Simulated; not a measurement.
GaAs:
```xyz
2
Lattice="3.9907 0.0000 0.0000 -1.9953 3.4560 0.0000 0.0000 0.0000 27.0000" Properties=species:S:1:pos:R:3 pbc="T T F"
Ga     0.0000     2.3040    13.7569
As     1.9953     1.1520    13.2431
```
The layer is periodic in x and y and isolated along z.

Relaxed with r²SCAN+D4.

Question: All from r²SCAN+D4 (plane waves, PAW), unless another level is named. Give the HSE06 gap on the r²SCAN+D4 cell.

Answer: 2.07 eV.

Question: Predict the ionisation potential (Kohn–Sham).

Answer: 5.02 from the upper, 5.81 eV from the lower vacuum level.

Question: And the band gap?

Answer: 1.69 eV (indirect).

Question: What about the electron effective mass, in the valley at Γ?

Answer: 0.084 mₑ.

Space group P3m1 (buckled honeycomb). The layer was typed in or built on a layer type; whether it exists free-standing was not checked. The cell was relaxed with r²SCAN+D4 under the symmetry of its start; its stability against distortions is not shown here. Scalar-relativistic: spin–orbit coupling is off unless named, which matters more the heavier the elements.

Potentials: the later of the program's two PAW sets.
